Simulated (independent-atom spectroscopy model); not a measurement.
# X-ray reflectivity of Be / GaN

Calculated: specular X-ray reflectivity by Parratt recursion with Névot-Croce roughness and Henke factors; no beam divergence or background; θ is the grazing angle of incidence, not 2θ. Photon energy 10000 eV; layers from the top.

| layer | density (g/cm³) | thickness (nm) | roughness of its top (nm) |
| --- | --- | --- | --- |
| Be | 1.72 | 2.98 | 0.54 |
| GaN | 6.15 | substrate | 0.74 |

(θ (°), log₁₀ R): (0.100, 0.00), (0.150, -0.01), (0.200, -0.01), (0.250, -0.04), (0.300, -1.01), (0.350, -1.61), (0.400, -2.07), (0.450, -2.48), (0.500, -2.86), (0.550, -3.21), (0.600, -3.52), (0.650, -3.74), (0.700, -3.86), (0.750, -3.92), (0.800, -3.96), (0.850, -4.01), (0.900, -4.06), (0.950, -4.13), (1.000, -4.21), (1.050, -4.31), (1.100, -4.42), (1.150, -4.54), (1.200, -4.68), (1.250, -4.83), (1.300, -5.00), (1.350, -5.18), (1.400, -5.38), (1.450, -5.60), (1.500, -5.85), (1.550, -6.12), (1.600, -6.43), (1.650, -6.80), (1.700, -7.22), (1.750, -7.66), (1.800, -7.85), (1.850, -7.72), (1.900, -7.58), (1.950, -7.49), (2.000, -7.46), (2.050, -7.48), (2.100, -7.52), (2.150, -7.58), (2.200, -7.67), (2.250, -7.78), (2.300, -7.90), (2.350, -8.03), (2.400, -8.17), (2.450, -8.33), (2.500, -8.49), (2.550, -8.65)

The reflectivity stays below one half from 0.3° on. Away from its ends the grid shows 1 minimum deeper than 0.02 in log₁₀ R, and log₁₀ R is -8.7 at 2.55°.
